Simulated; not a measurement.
A: ZnSnP2 (chalcopyrite), a = 5.7023 Å, b = 5.7023 Å, c = 11.4355 Å, α = 90.00°, β = 90.00°, γ = 90.00°
B: Ru (hcp, Mg type), a = b = 2.722 Å, c = 4.291 Å, α = β = 90.00°, γ = 120.00°
C: CrCuO2 (delafossite type, space group R-3m), a = b = 3.013 Å, c = 17.112 Å, α = β = 90.00°, γ = 120.00°
D: Ga$_{2}$O$_{3}$ (corundum), a = b = 5.0577 Å, c = 13.6233 Å, α = β = 90.00°, γ = 120.00°

Scan: energy against volume (even scaling of the relaxed cell, symmetry kept). All come from one method, each on a k mesh of its own. All were relaxed with their symmetry unable to fall. CrCuO2 is run spin-polarised and with no Hubbard U. Relaxed CrCuO2 ends ferromagnetic. Relaxed ZnSnP2 has the space group of a phase filed in the COD or a table of measured cells, and wasn't matched to it further. Ru is run without spin polarisation. Other magnetic orders were not checked, so this need not be the ground state. (This holds for the magnetic or f-shell members.)

Task: Rank these by bulk modulus at fixed cell shape (fitted) (highest first), as PBE (plane waves to 420 eV, PAW, scalar-relativistic) gives it.

Result: B (312 GPa), D (200 GPa), C (169 GPa), A (64.7 GPa)

(A scan under strain: stresses follow from slopes of the energy per volume, elastic moduli from its curvatures.)
